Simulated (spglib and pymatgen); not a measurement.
**ZnS in P3m1**

```cif
data_S16Zn16
_chemical_formula_sum 'Zn16 S16'
_space_group_name_H-M_alt 'P3m1'
_space_group_IT_number 156
_space_group_name_Hall 'P 3 -2"'
_cell_length_a 3.80685
_cell_length_b 3.80685
_cell_length_c 49.83885
_cell_angle_alpha 90.000
_cell_angle_beta 90.000
_cell_angle_gamma 120.000
loop_
_atom_site_label
_atom_site_type_symbol
_atom_site_symmetry_multiplicity
_atom_site_Wyckoff_symbol
_atom_site_fract_x
_atom_site_fract_y
_atom_site_fract_z
_atom_site_occupancy
Zn1 Zn 1 b 0.33333 0.66667 0.62500 1
Zn2 Zn 1 c 0.66667 0.33333 0.12500 1
Zn3 Zn 1 a 0.00000 0.00000 0.43750 1
Zn4 Zn 1 b 0.33333 0.66667 0.06260 1
Zn5 Zn 1 c 0.66667 0.33333 0.50000 1
Zn6 Zn 1 b 0.33333 0.66667 0.25000 1
Zn7 Zn 1 c 0.66667 0.33333 0.31250 1
Zn8 Zn 1 a 0.00000 0.00000 0.81250 1
Zn9 Zn 1 c 0.66667 0.33333 0.68750 1
Zn10 Zn 1 a 0.00000 0.00000 0.18750 1
Zn11 Zn 1 b 0.33333 0.66667 0.37510 1
Zn12 Zn 1 b 0.33333 0.66667 0.93750 1
Zn13 Zn 1 a 0.00000 0.00000 0.56250 1
Zn14 Zn 1 c 0.66667 0.33333 0.87500 1
Zn15 Zn 1 b 0.33333 0.66667 0.75010 1
Zn16 Zn 1 a 0.00000 0.00000 0.00000 1
S1 S 1 a 0.00000 0.00000 0.23430 1
S2 S 1 b 0.33333 0.66667 0.29680 1
S3 S 1 c 0.66667 0.33333 0.35940 1
S4 S 1 c 0.66667 0.33333 0.54690 1
S5 S 1 b 0.33333 0.66667 0.10940 1
S6 S 1 c 0.66667 0.33333 0.73440 1
S7 S 1 b 0.33333 0.66667 0.98430 1
S8 S 1 c 0.66667 0.33333 0.92180 1
S9 S 1 a 0.00000 0.00000 0.85930 1
S10 S 1 b 0.33333 0.66667 0.67180 1
S11 S 1 a 0.00000 0.00000 0.48430 1
S12 S 1 b 0.33333 0.66667 0.79690 1
S13 S 1 a 0.00000 0.00000 0.60930 1
S14 S 1 a 0.00000 0.00000 0.04690 1
S15 S 1 c 0.66667 0.33333 0.17190 1
S16 S 1 b 0.33333 0.66667 0.42190 1
```

Task: Describe the stacking of atomic layers parallel to (100) and the surface mesh of an ideal cut.

Result: Surface mesh 3.807 Å × 49.839 Å, angle 90.0°, area 189.73 Å². The stacking repeats (up to a lateral shift) every 3.297 Å. Layers (atoms within 0.1 Å grouped), per mesh:

```csv
layer,height (Å),atoms,gap to next (Å)
1,0.00,S6 Zn6,1.10
2,1.10,S5 Zn5,1.10
3,2.20,S5 Zn5,1.10
```

Coordinates from mp-556950 of the Materials Project (computed, not measured). Worked out with spglib and pymatgen to 0.01 Å.
